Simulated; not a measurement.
A generated cell, not matched to a known phase here, of NbRhO$_{3}$: Pm-3m (No. 221), cP5, cubic perovskite type; a = b = c = 3.9328 Å, α = β = γ = 90.00°; Nb 1a (0.000, 0.000, 0.000); Rh 1b (0.500, 0.500, 0.500); O 3d (0.000, 0.000, 0.500). All values below come from PBEsol (plane waves to 420 eV, PAW, scalar-relativistic). Element references, the lowest calculated here: Nb (Im-3m), Rh (Fm-3m), O (C2/m, ferromagnetic, forced by one molecule a cell; α-O2 is antiferromagnetic); gases are represented by their molecular solids.

Total energies (eV/atom, σ → 0; comparable only within this code, potentials and settings):

```json
[
 {"phase": "NbRhO3 (Pm-3m)", "E (eV/atom)": "-2503.076"},
 {"phase": "Nb (Im-3m)", "E (eV/atom)": "-4495.455"},
 {"phase": "Rh (Fm-3m)", "E (eV/atom)": "-6338.746"},
 {"phase": "O (C2/m)", "E (eV/atom)": "-558.291"},
 {"phase": "Rh2O3 (R-3c)", "E (eV/atom)": "-2871.211"},
 {"phase": "Nb2O5 (C2/c)", "E (eV/atom)": "-1685.894"}
]
```

**Question.** What is the formation energy of this Pm-3m form of NbRhO3 from the elements?

**Answer.** E_f = -2503.076 − [1 × (-4495.455) + 1 × (-6338.746) + 3 × (-558.291)] / 5 = -1.26 eV/atom (-6.3 eV per formula unit).

**Question.** How does this cell stand against the other phases calculated?

**Answer.** It lies 0.75 eV/atom above their hull: NbRhO3 → 0.5 Nb2O5 + 0.17 Rh2O3 + 0.67 Rh (Rh2O3 R-3c, Nb2O5 C2/c, Rh Fm-3m) releases that much. A lower structure of this composition may exist.

This is the hull of the energies calculated here, no anion corrections; phases that were not calculated are missing from it. Values are rounded to 0.01 eV/atom. Not shown to be the ambient phase of their composition (a lower form may be missing, and a cell relaxed within its start's symmetry can be a saddle point): NbRhO3 (Pm-3m). Spin states reached: ferromagnetic, non-magnetic; non-magnetic ones ran without spin or lost their moments; spin orders were not searched systematically. The d or f electrons are treated with no Hubbard U.
